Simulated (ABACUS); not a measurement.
Band structure of SnSe (Pnma, 8 atoms in the cell; from Materials Project mp-691).

```
CELL_PARAMETERS angstrom
     11.66446     0.00000     0.00000
      0.00000     4.12625     0.00000
      0.00000     0.00000     4.70091
ATOMIC_POSITIONS crystal
  Sn 0.61879 0.75000 0.37655
  Sn 0.38121 0.25000 0.62345
  Sn 0.88121 0.25000 0.87655
  Sn 0.11879 0.75000 0.12345
  Se 0.14855 0.25000 0.50918
  Se 0.85145 0.75000 0.49082
  Se 0.35145 0.75000 0.00918
  Se 0.64855 0.25000 0.99082
```

Computed with LDA (PW92), numerical atomic orbitals TZP (confined pseudo-atomic orbitals with Gaussian additions; energy shift 0.003 Ry), PseudoDojo 0.4 standard norm-conserving LDA (tails mended) pseudopotentials in ABACUS.

Settings: basis = TZP numerical atomic orbitals, energy shift 0.003 Ry; KPT = Gamma 1 3 3 0 0 0; basis_type = lcao; dft_functional = PWLDA; ecutwfc = 100 Ry; smearing_method = gaussian; smearing_sigma = 0.00367493 Ry; potentials = PseudoDojo 0.4 standard norm-conserving LDA (tails mended); symmetry = 1; symmetry_prec = 1e-05; nbands = 72; ks_solver = genelpa; scf_nmax = 100; scf_thr = 1.0e-07.

The atom-centred basis is finite, which shifts total energies, pressures and forces against plane waves. The structure comes from a collection of computed structures, made at another level of theory; the collection holds predicted forms beside known ones.

Question: Predict the gap along the standard path and the places of the band edges.

Answer: The gap along the path is 0.69 eV, from a point between Y and Γ to a point between Γ and X; the smallest direct gap on it is 1.04 eV.

Points are given in units of this cell's reciprocal vectors. Levels in eV from the top of the valence band on the path, bands 57 to 61:
```
point               57     58     59     60    61
---------------  -----  -----  -----  -----  ----
Γ (0 0 0)        -1.31  -0.83  -0.61  -0.14  0.94
X (0 0.5 0)      -1.07  -1.07  -0.90  -0.90  1.21
S (0 0.5 0.5)    -1.96  -1.96  -1.12  -1.12  2.65
Y (0 0 0.5)      -0.87  -0.87  -0.15  -0.15  1.34
Z (0.5 0 0)      -1.53  -1.53  -0.33  -0.33  2.46
U (0.5 0.5 0)    -1.18  -1.18  -1.18  -1.18  1.51
R (0.5 0.5 0.5)  -1.25  -1.25  -1.25  -1.25  2.58
T (0.5 0 0.5)    -0.51  -0.51  -0.19  -0.19  1.37
```

Higher empty bands are left out: an atom-centred basis made for the valence describes them poorly.

The atomic orbitals were generated for these runs; they are not ABACUS's published sets and were checked against plane waves on a few crystals only.

“Tails mended”: in these copies of the files the far tail of each local potential was reset to the Coulomb form.
